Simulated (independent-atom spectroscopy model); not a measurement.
Simulated ion backscattering from a thin film (Rutherford cross sections with L'Ecuyer screening, mean atomic weights, no energy loss or resonances); ideal resolution, and atoms about as light as the ion give no peak. Conditions: 2 MeV ⁴He ions, scattering angle 170°.

Question: Which composition gives this spectrum?

| energy (keV) | relative intensity |
| --- | --- |
| 1105 | 12.3 |
| 1131 | 7.2 |
| 1695 | 100.0 |

In this model the signal per atom, relative to the largest, is 0.0925 for the peak at 1105, 0.108 for the peak at 1131, 1.00 for the peak at 1695.

A. AlSiMo
B. AlSiMo₆
C. Al₂Si₄Mo₃
D. Al₄Si₂Mo₃

Answer: D. Assignments: 1105 Al, 1131 Si, 1695 Mo. Intensity over signal per atom gives Al 12.3/0.0925 ≈ 130, Si 7.2/0.108 ≈ 67, Mo 100.0/1.00 ≈ 100, in the ratio 4 : 2 : 3.
